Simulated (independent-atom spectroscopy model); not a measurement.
## BrCl: X-ray fluorescence

Material: BrCl, density 2.42 g/cm³ (from a DFT-relaxed cell). Calculated with the Sherman equation for a thick sample under monochromatic light: primary fluorescence only, ideal detector. Only a fixed set of main lines is modelled (Kα, Kβ; from Sc Lℓ, Lη, Lα, Lβ1-4,6,15, Lγ1-3; from Gd Mα and Mβ, which are rough), and Siegbahn partners within 80 eV are merged at their weighted mean. Lines under 1 keV or 0.3 % are left out.

Conditions: 59.54 keV photons, incidence 45°, take-off 45° from the surface.

```
energy (keV)  assignment  relative intensity  depth (μm)
      11.908    Br Kα1,2               100.0          87
      13.290    Br Kβ1,3                20.3         120
      13.469      Br Kβ2                 1.6         120
```

The depth is the 1/e sampling depth of each line in this geometry.

No peak is listed for Cl: its lines are not excited, lie outside the range or fall under the cut.
